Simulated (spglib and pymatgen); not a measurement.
ZnS: trigonal, a = 3.8071 Å, b = 3.8071 Å, c = 56.0664 Å, α = 90.00°, β = 90.00°, γ = 120.00°.

Problem. Give the spacings of the planes (302) and (113) and the angle between them.

Solution. d(302) = 1.098 Å, d(113) = 1.894 Å, angle between normals 30.1°; both lie in the zone [-2 -7 3].

Problem. Compute d for (-1 0 1) and (230) and their interplanar angle.

Solution. d(-1 0 1) = 3.291 Å, d(230) = 0.756 Å, angle between normals 143.3°; both lie in the zone [-3 2 -3].

Problem. Give the spacings of the planes (-1 -1 3) and (0 3 -1) and the angle between them.

Solution. d(-1 -1 3) = 1.894 Å, d(0 3 -1) = 1.099 Å, angle between normals 149.7°; both lie in the zone [-8 -1 -3].

The structure is the DFT-relaxed one (GGA, GGA+U or r2SCAN) of Materials Project entry mp-557346. Worked out with spglib and pymatgen to 0.01 Å.
